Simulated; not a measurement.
Ni3Sn: structures and their energies

16 relaxations of Ni3Sn ended in 3 distinct structures. These are PBEsol (plane waves to 420 eV, PAW, scalar-relativistic) values and carry that method's errors.

| # | space group | Pearson | type | E − E(lowest) (eV/atom) | V (Å³/atom) | coordination | runs ending here |
|---|---|---|---|---|---|---|---|
| 1 | Pm-3m | cP4 | Cu3Au type | 0.00 | 12.43 | Ni 12 (cuboctahedral), Sn 12 (cuboctahedral) | 7 |
| 2 | P6₃/mmc | hP8 | – | 0.00 | 12.42 | – | 5 |
| 3 | Pmmn | oP8 | – | 0.01 | 12.42 | – | 4 |

Coordination numbers (neighbours up to the widest gap in distance over summed covalent radii, below 1.35; n+m marks a second, longer set). All are gapless at this level. Pm-3m, cP4, Cu3Au type is the lowest among the structures calculated here, level within the accuracy with P6₃/mmc, hP8; Pmmn, oP8.

Space group Pm-3m (No. 221); a = 3.677 Å, b = 3.677 Å, c = 3.677 Å, α = 90.00°, β = 90.00°, γ = 90.00°

```csv
atom,site,symmetry,x,y,z
Ni,3c,4/mm.m,0.0000,0.5000,0.5000
Sn,1a,m-3m,0.0000,0.0000,0.0000
```

Each run could gain symmetry but not lose that of its start, so entries can be saddle points.  Energies are at zero temperature and pressure, without zero-point motion. All three structures were also started with moments on Ni, and ended without spin polarisation.
